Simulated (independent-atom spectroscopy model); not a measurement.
**Neutron scattering length density of MgMn₃CoO₈**

Material: MgMn₃CoO₈, density 4.204 g/cm³ (from a DFT-relaxed cell). Calculated from tabulated bound coherent scattering lengths (real part) and cross sections, with absorption scaled as 1/v; nuclear scattering only.

Input settings:

```yaml
task: "neutron"
elements: ["Mg", "Mn", "Co", "O"]
counts: [1, 3, 1, 8]
density: 4.204   # g/cm^3
wavelength: 4.75   # A
hydrogen: "none present"
```

Wavelength 4.75 Å.

| Property | Result |
| --- | --- |
| Scattering length density | 2.90 × 10⁻⁶ Å⁻² |
| Critical q | 0.0121 Å⁻¹ |
| Absorption coefficient | 1.37 cm⁻¹ |
| Incoherent coefficient | 0.0409 cm⁻¹ |
| N × coherent cross section (no crystal structure) | 0.293 cm⁻¹ |
| 1/e length, absorption and incoherent | 7.08 mm |
| X-ray scattering length density at Cu Kα (rₑNΣf₁, Henke) | 33.1 × 10⁻⁶ Å⁻² |
